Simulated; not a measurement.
Input and command of a plane-wave DFT calculation:

```yaml
crystal:
  lattice:
    - [0.0, 5.3616930223, 5.3616930223]
    - [5.3616930223, 0.0, 5.3616930223]
    - [5.3616930223, 5.3616930223, 0.0]
  atoms:
    - { symbol: Rb, position: [0.75, 0.75, 0.75] }
    - { symbol: Rb, position: [0.25, 0.25, 0.25] }
    - { symbol: Mg, position: [0.5, 0.5, 0.5], spin: 0.14 }
    - { symbol: Mo, position: [0.0, 0.0, 0.0], spin: 2.45 }
    - { symbol: Br, position: [0.7614429693, 0.2385570307, 0.2385570307] }
    - { symbol: Br, position: [0.2385570307, 0.2385570307, 0.7614429693] }
    - { symbol: Br, position: [0.2385570307, 0.7614429693, 0.7614429693] }
    - { symbol: Br, position: [0.2385570307, 0.7614429693, 0.2385570307] }
    - { symbol: Br, position: [0.7614429693, 0.2385570307, 0.7614429693] }
    - { symbol: Br, position: [0.7614429693, 0.7614429693, 0.2385570307] }
basis:
  ecutwfc: 420
kpoints:
  mp_grid: { grid: [4, 4, 4] }
hamiltonian:
  xc: pbe
  dispersion: d3bj
scf:
  occupations: { method: gaussian, width: 0.1 }
output:
  forces: true
  stress: true
  eigenvalues: true
  populations: true
magnetization:
  spin_polarized: true
relax:
  adjacent_minimum: "off"
  f_tol: 0.0325
  max_steps: 70
  cell: { stress_tol: 0.24 }
```

```bash
dft run input.yaml --threads 2 --pin off --max-ram 5120MiB --backend cpu --events-out ev --progress --plain --runs-dir out
```

Processor: Arm Neoverse V2, 2 threads, on a host shared with other jobs.

**Question.** How long does it run, and how much memory does it take?

**Answer.** About 42 s on 2 threads of Arm Neoverse V2 (shared host), peak memory 0.8 GiB. It solves 54 bands at 8 k points (the mesh reduced by the symmetry that the task leaves, which can be less than the crystal's) with about 5985 plane waves (on the last cell), in 34 SCF iterations over 4 ionic steps.
